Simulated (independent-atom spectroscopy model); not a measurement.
X-ray reflectivity of LiF / TaN / Cu / WO₃ / SrTiO₃

Model calculation of the specular X-ray reflectivity by Parratt recursion with Névot-Croce roughness and Henke factors; no beam divergence or background; θ is the grazing angle of incidence, not 2θ. Photon energy 8047.8 eV; layers from the top.

```
 layer  density (g/cm³)  thickness (nm)  roughness of its top (nm)
   LiF             2.43            35.3                       0.74
   TaN            14.09            27.4                       0.41
    Cu             8.65            5.63                       0.61
   WO₃             6.81            37.5                       0.68
SrTiO₃             5.12       substrate                       0.72
```

| θ (°) | log₁₀ R |
| --- | --- |
| 0.06 | 0.00 |
| 0.07 | 0.00 |
| 0.08 | 0.00 |
| 0.09 | 0.00 |
| 0.1 | 0.00 |
| 0.11 | 0.00 |
| 0.12 | 0.00 |
| 0.13 | 0.00 |
| 0.14 | 0.00 |
| 0.15 | 0.00 |
| 0.16 | 0.00 |
| 0.17 | 0.00 |
| 0.18 | -0.01 |
| 0.19 | -0.01 |
| 0.2 | -0.01 |
| 0.21 | -0.01 |
| 0.22 | -0.02 |
| 0.23 | -0.04 |
| 0.24 | -0.11 |
| 0.25 | -0.11 |
| 0.26 | -0.05 |
| 0.27 | -0.04 |
| 0.28 | -0.04 |
| 0.29 | -0.06 |
| 0.3 | -0.08 |
| 0.31 | -0.10 |
| 0.32 | -0.10 |
| 0.33 | -0.09 |
| 0.34 | -0.07 |
| 0.35 | -0.07 |
| 0.36 | -0.07 |
| 0.37 | -0.09 |
| 0.38 | -0.10 |
| 0.39 | -0.12 |
| 0.4 | -0.14 |
| 0.41 | -0.15 |
| 0.42 | -0.15 |
| 0.43 | -0.15 |
| 0.44 | -0.16 |
| 0.45 | -0.18 |
| 0.46 | -0.23 |
| 0.47 | -0.31 |
| 0.48 | -0.44 |
| 0.49 | -0.62 |
| 0.5 | -0.78 |
| 0.51 | -0.85 |
| 0.52 | -0.84 |
| 0.53 | -0.83 |
| 0.54 | -0.86 |
| 0.55 | -0.97 |
| 0.56 | -1.11 |
| 0.57 | -1.26 |
| 0.58 | -1.41 |
| 0.59 | -1.53 |
| 0.6 | -1.56 |
| 0.61 | -1.51 |
| 0.62 | -1.45 |
| 0.63 | -1.41 |
| 0.64 | -1.41 |
| 0.65 | -1.45 |

The reflectivity stays below one half from 0.47° on. Away from its ends the grid shows 4 minima deeper than 0.02 in log₁₀ R, and log₁₀ R is -1.5 at 0.65°.
